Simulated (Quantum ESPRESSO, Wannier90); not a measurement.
**Tight-binding from DFT: NbN (P-6m2)**

```
begin unit_cell_cart
ang
    2.9720500860    0.0000000000    0.0000000000
   -1.4860250430    2.5738708758    0.0000000000
    0.0000000000    0.0000000000    2.8996700000
end unit_cell_cart
begin atoms_frac
Nb  -0.3333333333  0.3333333333  0.5000000000
N    0.3333333333 -0.3333333333  0.0000000000
end atoms_frac
```

Materials Project entry mp-2634; symmetrised, unrelaxed at this level. COD (Crystallography Open Database) has the formula in 4 space groups, this one among them (matched by group alone). Level: PBEsol, spinors with spin-orbit coupling; pw.x of Quantum ESPRESSO at 68 Ry with PseudoDojo potentials, 12×12×6 k-points, Wannier90. Density: 12×12×10 mesh, cold smearing 0.01 Ry.

A tight-binding model is made by disentanglement and projection with no localisation steps (num_iter = 0), so the 16 orbitals stay atom-like: hydrogen-like Nb: d; N: p, axes along x, y, z; frozen window up to 2.88 eV relative to the Fermi level. It follows pw.x to 1.2 meV rms for states up to 1.0 eV relative to the Fermi level. Matrix elements depend on this choice of orbitals and windows.

The 20 largest hoppings ⟨m,0|H|n,R⟩ between different sites (one of each Hermitian pair; signs follow the real orbitals' lobes; the list may end inside a set of equal values):

```json
[
 {"m": "N2 py↑", "n": "Nb1 dyz↑", "R": "1 0 -1", "distance of the centres (Å)": "2.26", "t (eV)": "1.620", "Im t (eV)": "0.000"},
 {"m": "N2 py↓", "n": "Nb1 dyz↓", "R": "1 0 -1", "distance of the centres (Å)": "2.26", "t (eV)": "1.620", "Im t (eV)": "0.000"},
 {"m": "N2 py↑", "n": "Nb1 dyz↑", "R": "1 0 0", "distance of the centres (Å)": "2.26", "t (eV)": "-1.620", "Im t (eV)": "0.000"},
 {"m": "N2 py↓", "n": "Nb1 dyz↓", "R": "1 0 0", "distance of the centres (Å)": "2.26", "t (eV)": "-1.620", "Im t (eV)": "0.000"},
 {"m": "Nb1 dz2↑", "n": "Nb1 dz2↑", "R": "0 0 1", "distance of the centres (Å)": "2.90", "t (eV)": "-1.176", "Im t (eV)": "0.000"},
 {"m": "Nb1 dz2↓", "n": "Nb1 dz2↓", "R": "0 0 1", "distance of the centres (Å)": "2.90", "t (eV)": "-1.176", "Im t (eV)": "0.000"},
 {"m": "N2 pz↑", "n": "Nb1 dyz↑", "R": "1 0 -1", "distance of the centres (Å)": "2.27", "t (eV)": "-1.156", "Im t (eV)": "0.000"},
 {"m": "N2 pz↓", "n": "Nb1 dyz↓", "R": "1 0 -1", "distance of the centres (Å)": "2.27", "t (eV)": "-1.156", "Im t (eV)": "0.000"},
 {"m": "N2 pz↑", "n": "Nb1 dyz↑", "R": "1 0 0", "distance of the centres (Å)": "2.27", "t (eV)": "-1.156", "Im t (eV)": "0.000"},
 {"m": "N2 pz↓", "n": "Nb1 dyz↓", "R": "1 0 0", "distance of the centres (Å)": "2.27", "t (eV)": "-1.156", "Im t (eV)": "0.000"},
 {"m": "N2 px↑", "n": "Nb1 dxz↑", "R": "1 -1 -1", "distance of the centres (Å)": "2.25", "t (eV)": "1.047", "Im t (eV)": "-0.002"},
 {"m": "N2 px↓", "n": "Nb1 dxz↓", "R": "1 -1 -1", "distance of the centres (Å)": "2.25", "t (eV)": "1.047", "Im t (eV)": "0.002"},
 {"m": "N2 px↑", "n": "Nb1 dxz↑", "R": "1 -1 0", "distance of the centres (Å)": "2.25", "t (eV)": "-1.047", "Im t (eV)": "0.002"},
 {"m": "N2 px↓", "n": "Nb1 dxz↓", "R": "1 -1 0", "distance of the centres (Å)": "2.25", "t (eV)": "-1.047", "Im t (eV)": "-0.002"},
 {"m": "Nb1 dxz↑", "n": "N2 px↑", "R": "0 1 0", "distance of the centres (Å)": "2.25", "t (eV)": "-1.047", "Im t (eV)": "0.002"},
 {"m": "Nb1 dxz↓", "n": "N2 px↓", "R": "0 1 0", "distance of the centres (Å)": "2.25", "t (eV)": "-1.047", "Im t (eV)": "-0.002"},
 {"m": "Nb1 dxz↑", "n": "N2 px↑", "R": "0 1 1", "distance of the centres (Å)": "2.25", "t (eV)": "1.047", "Im t (eV)": "-0.002"},
 {"m": "Nb1 dxz↓", "n": "N2 px↓", "R": "0 1 1", "distance of the centres (Å)": "2.25", "t (eV)": "1.047", "Im t (eV)": "0.002"},
 {"m": "Nb1 dxz↑", "n": "N2 pz↑", "R": "0 1 0", "distance of the centres (Å)": "2.26", "t (eV)": "1.001", "Im t (eV)": "-0.001"},
 {"m": "Nb1 dxz↓", "n": "N2 pz↓", "R": "0 1 0", "distance of the centres (Å)": "2.26", "t (eV)": "1.001", "Im t (eV)": "0.001"}
]
```
